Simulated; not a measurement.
PtS2:
Space group P-3m1 (No. 164); a = b = 3.551 Å, c = 5.203 Å, α = β = 90.00°, γ = 120.00°

```
atom  site  symmetry       x       y       z
----  ----  --------  ------  ------  ------
Pt      1a      -3m.  0.0000  0.0000  0.0000
S       2d       3m.  0.3333  0.6667  0.2356
```

Relaxed with r²SCAN+D4.

**Question.** Decompose the optical modes at the zone centre into irreducible representations, and say which are infrared and Raman allowed.

**Answer.** Point group -3m: Γ_opt = A1g + A2u + Eg + Eu. Infrared: A2u, Eu. Raman: A1g, Eg.

**Question.** Assign frequencies (DFPT, plane-wave PAW r²SCAN+D4; without the LO–TO term).

**Answer.** Eg 305, Eu 311, A2u 328, A1g 344 cm⁻¹.

The cell was relaxed with r²SCAN+D4 under the symmetry of its start; phonons on a q-mesh show no instability. No spin polarisation was allowed. Spin–orbit coupling is left out wherever it is not named.

Potentials: the later of the program's two PAW sets.
